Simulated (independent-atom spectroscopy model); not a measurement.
**X-ray reflectivity of SrTiO₃ / Be / GaN / Bi₂Se₃ / Al₂O₃**

Calculated: specular X-ray reflectivity by Parratt recursion with Névot-Croce roughness and Henke factors; no beam divergence or background; θ is the grazing angle of incidence, not 2θ. Photon energy 6930.3 eV; layers from the top.

```tsv
layer	density (g/cm³)	thickness (nm)	roughness of its top (nm)
SrTiO₃	4.57	6.54	0.11
Be	1.76	3.52	0.61
GaN	6.06	4.92	0.14
Bi₂Se₃	5.86	20.3	0.24
Al₂O₃	3.95	substrate	0.57
```

(θ (°), log₁₀ R): (0.080, -0.01), (0.110, -0.02), (0.140, -0.02), (0.170, -0.03), (0.200, -0.04), (0.230, -0.05), (0.260, -0.06), (0.290, -0.08), (0.320, -0.14), (0.350, -0.34), (0.380, -1.36), (0.410, -1.39), (0.440, -1.18), (0.470, -0.96), (0.500, -0.88), (0.530, -0.94), (0.560, -1.06), (0.590, -1.14), (0.620, -1.22), (0.650, -1.37), (0.680, -1.63), (0.710, -1.95), (0.740, -2.24), (0.770, -2.52), (0.800, -2.91), (0.830, -3.16), (0.860, -3.01), (0.890, -2.90), (0.920, -2.84), (0.950, -2.69), (0.980, -2.54), (1.010, -2.50), (1.040, -2.55), (1.070, -2.64), (1.100, -2.67), (1.130, -2.67), (1.160, -2.71), (1.190, -2.86), (1.220, -3.10), (1.250, -3.35)

The reflectivity stays below one half from 0.35° on. Away from its ends the grid shows 2 minima deeper than 0.02 in log₁₀ R, and log₁₀ R is -3.4 at 1.25°.
